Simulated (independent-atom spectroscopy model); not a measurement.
**X-ray reflectivity of CeO₂ / MgO**

Calculated: specular X-ray reflectivity by Parratt recursion with Névot-Croce roughness and Henke factors; no beam divergence or background; θ is the grazing angle of incidence, not 2θ. Photon energy 8047.8 eV; layers from the top.

| layer | density (g/cm³) | thickness (nm) | roughness of its top (nm) |
| --- | --- | --- | --- |
| CeO₂ | 6.9 | 8.66 | 0.96 |
| MgO | 3.58 | substrate | 0.2 |

```csv
θ (°),log₁₀ R
0.1,-0.04
0.15,-0.06
0.2,-0.09
0.25,-0.14
0.3,-0.34
0.35,-0.55
0.4,-0.80
0.45,-1.11
0.5,-1.51
0.55,-2.01
0.6,-2.63
0.65,-2.96
0.7,-2.77
0.75,-2.65
0.8,-2.65
0.85,-2.75
0.9,-2.95
0.95,-3.24
1,-3.68
1.05,-4.45
1.1,-5.98
1.15,-4.44
1.2,-4.08
1.25,-3.95
1.3,-3.96
1.35,-4.05
1.4,-4.21
1.45,-4.45
1.5,-4.74
1.55,-4.98
1.6,-5.03
1.65,-4.94
1.7,-4.87
1.75,-4.84
1.8,-4.86
1.85,-4.93
1.9,-5.02
1.95,-5.12
2,-5.22
2.05,-5.29
2.1,-5.33
2.15,-5.36
2.2,-5.39
2.25,-5.42
2.3,-5.46
2.35,-5.50
2.4,-5.55
2.45,-5.61
2.5,-5.66
2.55,-5.70
2.6,-5.74
2.65,-5.78
2.7,-5.82
2.75,-5.86
2.8,-5.90
2.85,-5.94
2.9,-5.98
2.95,-6.02
3,-6.06
3.05,-6.10
```

The reflectivity stays below one half from 0.3° on. Away from its ends the grid shows 3 minima deeper than 0.02 in log₁₀ R, and log₁₀ R is -6.1 at 3.05°.
